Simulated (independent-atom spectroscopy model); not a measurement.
**DyCdCu: electron backscattering and penetration**

Material: DyCdCu, density 9.153 g/cm³ (from a DFT-relaxed cell). Monte Carlo simulation with 6000 electron tracks, free-atom Dirac elastic cross sections and the Joy-Luo stopping power; no straggling, secondaries or channelling.

Input settings:

```yaml
task: "sem"
elements: ["Dy", "Cd", "Cu"]
counts: [1, 1, 1]
density: 9.153   # g/cm^3
beam_energy: [5, 10, 15]   # keV
tilt: 0   # deg
```

Beam tilt 0° from the normal.

```
beam (keV)  backscatter coefficient  mean exit energy / beam energy  depth holding 99 % of tracks (nm)  median deposition depth (nm)  radius holding 90 % of exits (nm)
         5                     0.40                            0.73                                130                            36                                 61
        10                     0.39                            0.75                                350                           100                                180
        15                     0.40                            0.73                                680                           190                                360
```

Run: 1.0 s of CPU time on 1 thread of Intel(R) Xeon(R) Processor @ 2.60GHz (shared host), peak memory 0.87 GiB.
